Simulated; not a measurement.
# BaGe3Pt under strain

These are results of DFT PBEsol, scalar-relativistic, plane waves, PAW, not measurements. Settings: 420 eV cutoff, 8×8×4 k-mesh, Gaussian smearing of 0.10 eV, no spin polarisation.

Reference structure (relaxed):

```
Ba Ge Pt
1.0
     4.54996    0.00000    0.00000
     0.00000    4.54996    0.00000
     0.00000    0.00000   10.19320
Ba Ge Pt
2 6 2
Direct
  0.50000 0.50000 0.49920
  0.00000 0.00000 0.99920
  0.00000 0.00000 0.40064
  0.00000 0.50000 0.25411
  0.50000 0.00000 0.25411
  0.50000 0.50000 0.90064
  0.50000 0.00000 0.75411
  0.00000 0.50000 0.75411
  0.50000 0.50000 0.14764
  0.00000 0.00000 0.64764
```

Deformation: all cell vectors scaled alike, the atoms relaxed, all within the symmetry that the strain leaves. Energies are extrapolated to zero smearing. On this cell's mesh the reference holds a stress of up to 0.12 GPa.

Spin–orbit coupling is left out, which can shift energies with elements as heavy as these.

Problem. Give the structure at -4.0 %.

Solution.
```
Ba Ge Pt
1.0
     4.36796    0.00000    0.00000
     0.00000    4.36796    0.00000
     0.00000    0.00000    9.78548
Ba Ge Pt
2 6 2
Direct
  0.50000 0.50000 0.50035
  0.00000 0.00000 0.00035
  0.00000 0.00000 0.39809
  0.00000 0.50000 0.25640
  0.50000 0.00000 0.25640
  0.50000 0.50000 0.89809
  0.50000 0.00000 0.75640
  0.00000 0.50000 0.75640
  0.50000 0.50000 0.14445
  0.00000 0.00000 0.64445
```
Space group I4mm (107), 95.3 meV/atom over the relaxed crystal.

Wall-clock times with 10 atoms in the input, where recorded: PBEsol single point, 81 s on one thread of Arm Neoverse V1; PBEsol relaxation (3 runs), 3.5 to 6 min each on one thread of Intel Xeon Platinum 8259CL (Skylake/Cascade Lake). Launch command: `dft run input.yaml --threads 1 --pin off --max-ram 2560MiB --backend cpu --events-out ev --progress --plain --runs-dir out`. Each time covers all that its run computed. The hosts were shared with other jobs. The program was a development build.
